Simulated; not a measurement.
MgCl2O8 — electric field gradients

The cell is a COD entry, its atoms then relaxed with PBE in this cell.

Space group P2_1/c (No. 14); a = 4.8571, b = 8.4172, c = 7.8730 Å, β = 118.77°.

```csv
site,Wyckoff,site symmetry,x,y,z
Mg,2a,-1,0.0000,0.0000,0.0000
Cl,4e,1,0.3088,0.3310,0.2478
O7,4e,1,0.2793,0.1594,0.2135
O11,4e,1,0.0543,0.3810,0.2862
O15,4e,1,0.6095,0.3559,0.4267
O19,4e,1,0.2967,0.4144,0.0870
```

One atom of each set is listed.

All values are calculated (DFT, PBE, plane waves and PAW, scalar-relativistic, 420 eV cutoff, Γ-centred 5×3×3 k-points, Fermi–Dirac smearing 0.02 eV), not measured.

V_zz is the principal component of the electric field gradient with the largest magnitude, η = (V_xx − V_yy)/V_zz and C_Q = eQV_zz/h. ν_Q = 3|C_Q|/[2I(2I − 1)].

Mg-25: I = 5/2, Q = 199.4 mb; Cl-35: I = 3/2, Q = -81.12 mb; ¹⁷O: I = 5/2, Q = -25.58 mb. Quadrupole moments are those of Pyykkö's year-2017 table.

```csv
site,atoms,first shell,C_Q (MHz),η,ν_Q (MHz)
Mg,2,6 O at 2.07–2.08 Å,-1.02,0.38,0.153
Cl,4,4 O at 1.42–1.48 Å,4.07,0.63,2.04
O7,4,"1 Cl at 1.46 Å, 1 Mg at 2.07 Å, angle 139°",-12.3,0.08,1.85
O11,4,"1 Cl at 1.47 Å, 1 Mg at 2.08 Å, angle 139°",-12.3,0.09,1.85
O15,4,"1 Cl at 1.48 Å, 1 Mg at 2.08 Å, angle 134°",-12.5,0.05,1.87
O19,4,1 Cl at 1.42 Å,-11.4,0.03,1.70
```

At O7, O11 and O15 V_zz points along the shorter of its two bonds, to Cl (within 2°) in each case. At O19 V_zz points along its bond to Cl (within 1°).

The run behind this (22 atoms in its input) took 2.8 min of wall time on 2 threads of Arm Neoverse N1, with a peak memory of 0.81 GiB. Launch command: `dft run input.yaml --threads 2 --pin off --max-ram 5120MiB --backend cpu --events-out ev --progress --plain --runs-dir out`. The host was shared, and the program was a development build.
